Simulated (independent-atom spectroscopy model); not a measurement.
Calculated: specular X-ray reflectivity by Parratt recursion with Névot-Croce roughness and Henke factors; no beam divergence or background; θ is the grazing angle of incidence, not 2θ. Photon energy 8047.8 eV (λ = 1.5406 Å).

Question: A film of GaN lies on SiO₂ (density 2.2 g/cm³, roughness 0.93 nm). What thickness, density and surface roughness give this curve?

```
θ (°)  log₁₀ R
  0.1    -0.01
 0.15    -0.01
  0.2    -0.02
 0.25    -0.03
  0.3    -0.06
 0.35    -0.31
  0.4    -1.69
 0.45    -1.13
  0.5    -1.78
 0.55    -2.42
  0.6    -1.92
 0.65    -2.22
  0.7    -3.27
 0.75    -2.78
  0.8    -2.64
 0.85    -3.09
  0.9    -3.96
 0.95    -3.35
    1    -3.31
 1.05    -3.79
  1.1    -4.49
 1.15    -3.95
  1.2    -3.93
 1.25    -4.41
  1.3    -5.04
 1.35    -4.57
  1.4    -4.55
 1.45    -5.00
  1.5    -5.60
 1.55    -5.22
  1.6    -5.19
 1.65    -5.59
  1.7    -6.18
 1.75    -5.89
  1.8    -5.84
 1.85    -6.20
  1.9    -6.77
 1.95    -6.59
    2    -6.53
 2.05    -6.84
  2.1    -7.38
 2.15    -7.32
  2.2    -7.25
 2.25    -7.52
  2.3    -8.02
 2.35    -8.07
  2.4    -8.01
 2.45    -8.24
  2.5    -8.70
 2.55    -8.85
```

Answer: The curve was made with thickness 21.2 nm, density 5.98 g/cm³ and roughness 0.84 nm. In a fit the fringe spacing fixes the thickness, the fringe contrast, and the critical angle where the film's is the higher one, the density, and the decay at high angle the roughness. Three successive clear minima on this grid, from 1.9° to 2.35°, give λ/(2Δsin θ) ≈ 20 nm without a refraction correction.
